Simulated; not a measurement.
According to r²SCAN (plane waves, PAW), TiO$_{2}$ in the monoclinic phase (P2_1/c; Ti on 4e, O on 4e, O on 4e) relaxes to a = 4.804 Å, b = 4.867 Å, c = 5.041 Å, β = 99.9°. Against the elements it lies at -3.25 eV/atom, with no fitted shifts.

It is gapped at this level: 2.70 eV (indirect). HSE06 on the same cell gives 3.84 eV. The electron mass is 1.6, 1.6, 13 mₑ (principal values).

The elastic constants imply a Debye temperature near 723 K. Born charges are Ti +5.46, O -2.83 to -2.63 e. Without the LO–TO term the highest mode at Γ lies at 795 cm⁻¹. Bader charges are Ti +2.34, O -1.21 to -1.13 e.

The first step of the workflow began from a Materials Project structure, measured or hypothetical; the Crystallography Open Database files this formula in space group No. 14, but the cells were not matched. It is not the phase usual at ambient conditions (space group No. 61, 136, 141). The cell was relaxed with r²SCAN under the symmetry of its start; of distortions, only those at the zone centre were tested. The run is not spin-polarised. The references are the lowest solids computed at this level, not always the standard phases (solids in place of the gases).

Potentials: the earlier of the program's two PAW sets. The files were generated under PBE; for other functionals the program regenerates the frozen cores, and for LDA and PBEsol the local potential too.
